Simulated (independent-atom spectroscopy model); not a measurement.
# Microprobe k-ratios of Tb₂MgS₄

Material: Tb₂MgS₄, density 4.482 g/cm³ (from a DFT-relaxed cell). k-ratios are calculated against notional pure-element standards by Monte Carlo with 8000 tracks; absorption is included, secondary fluorescence is not, and H to Be give no line.

Input settings:

```yaml
task: "epma"
elements: ["Tb", "Mg", "S"]
counts: [2, 1, 4]
density: 4.482   # g/cm^3
beam_energy: 15.0   # keV
take_off_angle: 52.5   # deg
```

Beam 15 keV at normal incidence, take-off angle 52.5°.

```csv
line,mass share (%),k-ratio,k / mass fraction,escaping fraction,mean depth (nm)
Tb Lα,67.6,0.590,0.87,0.97,280
Mg Kα,5.2,0.0439,0.85,0.61,400
S Kα,27.3,0.242,0.89,0.70,380
```

Run: 0.71 s of CPU time on 1 thread of Intel(R) Xeon(R) Processor @ 2.60GHz (shared host), peak memory 0.87 GiB. The time includes the standards where they had not yet been cached.
